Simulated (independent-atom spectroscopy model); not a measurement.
## X-ray fluorescence of TbB₂Ru

Material: TbB₂Ru, density 9.354 g/cm³ (from a DFT-relaxed cell). Calculated with the Sherman equation for a thick sample under monochromatic light: primary fluorescence only, ideal detector. Only a fixed set of main lines is modelled (Kα, Kβ; from Sc Lℓ, Lη, Lα, Lβ1-4,6,15, Lγ1-3; from Gd Mα and Mβ, which are rough), and Siegbahn partners within 80 eV are merged at their weighted mean. Lines under 1 keV or 0.3 % are left out.

Input settings:

```yaml
task: "xrf"
elements: ["Tb", "B", "Ru"]
counts: [1, 2, 1]
density: 9.354   # g/cm^3
photon_energy: 40.0   # keV
incidence_angle: 90   # deg
take_off_angle: 30   # deg
```

Conditions: 40 keV photons, incidence 90°, take-off 30° from the surface.

```
energy (keV)  assignment  relative intensity  depth (μm)
       6.269    Tb Lα1,2                 1.6         2.1
       6.940      Tb Lβ4                0.49         2.8
       6.977      Tb Lβ1                 1.4         2.8
       7.097      Tb Lβ3                0.73         2.9
       7.367   Tb Lβ2,15                0.40         3.2
      19.150      Ru Kα2                51.9          13
      19.279      Ru Kα1               100.0          14
      21.649    Ru Kβ1,3                34.5          18
      22.074      Ru Kβ2                 5.8          19
```

The depth is the 1/e sampling depth of each line in this geometry.

No peak is listed for B: its lines are not excited, lie outside the range or fall under the cut.
